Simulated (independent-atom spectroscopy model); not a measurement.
KMgNiIO₆: calculated X-ray and electron spectroscopy data

Density 3.702 g/cm³ (from a DFT-relaxed cell); formula mass 345 g/mol; mass fractions K 11.3 %, Mg 7.0 %, Ni 17.0 %, I 36.8 %, O 27.8 %.

**X-ray fluorescence.** Calculated with the Sherman equation for a thick sample under monochromatic light: primary fluorescence only, ideal detector. Only a fixed set of main lines is modelled (Kα, Kβ; from Sc Lℓ, Lη, Lα, Lβ1-4,6,15, Lγ1-3; from Gd Mα and Mβ, which are rough), and Siegbahn partners within 80 eV are merged at their weighted mean. Lines under 1 keV or 0.3 % are left out.

Conditions: 20.216 keV photons, incidence 90°, take-off 30° from the surface.

```
energy (keV)  assignment  relative intensity  depth (μm)
       3.313     K Kα1,2                 3.3         3.3
       3.590     K Kβ1,3                0.47         4.0
       3.936     I Lα1,2                 6.6         3.7
       4.221       I Lβ1                 4.6         4.4
       4.292     I Lβ3,4                 3.6         4.6
       4.507    I Lβ2,15                 1.3         5.3
       4.803       I Lγ1                0.52         3.5
       5.065     I Lγ2,3                0.54         3.2
       7.472    Ni Kα1,2               100.0         7.8
       8.265    Ni Kβ1,3                17.5          10
```

The depth is the 1/e sampling depth of each line in this geometry.

**Core-loss edges.** Simulated for a thin specimen: atoms × partial cross section (first Born approximation, Dirac-Hartree-Slater continuum), single scattering, no white lines or giant resonances. Listed are K, p, d and f edges from 35 to 3200 eV; where a pair is split by more than 0.35 of the window only the lower edge is given, and overlap of windows is ignored.

Conditions: 80 keV beam, collection semi-angle 10 mrad, window 100 eV.

| edge (eV) | assignment | relative intensity | cross section (b) |
| --- | --- | --- | --- |
| 49 | I N4,5 | 100.0 | 835000 |
| 49 | Mg L2,3 | 32.4 | 270000 |
| 66 | Ni M2,3 | 3.8 | 31300 |
| 123 | I N2,3 | 1.6 | 13100 |
| 295 | K L2,3 | 2.7 | 22200 |
| 532 | O K | 1.0 | 1390 |
| 619 | I M4,5 | 1.0 | 8550 |
| 853 | Ni L2,3 | 0.15 | 1260 |
| 875 | I M3 | 0.045 | 372 |
